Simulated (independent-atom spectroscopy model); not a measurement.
Model calculation of the angle-resolved photoelectron peak ratio of a uniform film on a substrate, with effective attenuation lengths from TPP-2M inelastic mean free paths (nominal band gaps) corrected for elastic scattering by the single-scattering albedo, Dirac-Hartree-Slater cross sections, magic-angle geometry in the dipole approximation. Angles are from the surface normal. Film Bi₂Se₃ (6.64 g/cm³) on Al₂O₃ (3.95 g/cm³), photon energy 1486.7 eV, peaks Bi 4f7/2 (film) and O 1s (substrate).

Attenuation lengths: 2.26 nm for the film peak in the film, 1.73 nm for the substrate peak in the film and 2.06 nm in the substrate.

**Question.** The model is R = R∞·[1 − exp(−d/(L_f cos θ))]/exp(−d/(L_s cos θ)), with L_f and L_s the lengths of the film and substrate peaks in the film, and R∞ = 0.9053 the ratio of the two bulk signals. How thick is the film?

```
emission angle (°)  film/substrate ratio
                 0                  27.0
                10                  28.6
                20                  34.1
                30                  47.3
                40                  81.1
                45                   119
                50                   196
```

**Answer.** d = 6.0 nm. At normal emission 1 − exp(−d/L_f) = 0.930 and exp(−d/L_s) = 0.0312, which gives R ≈ 27.0.
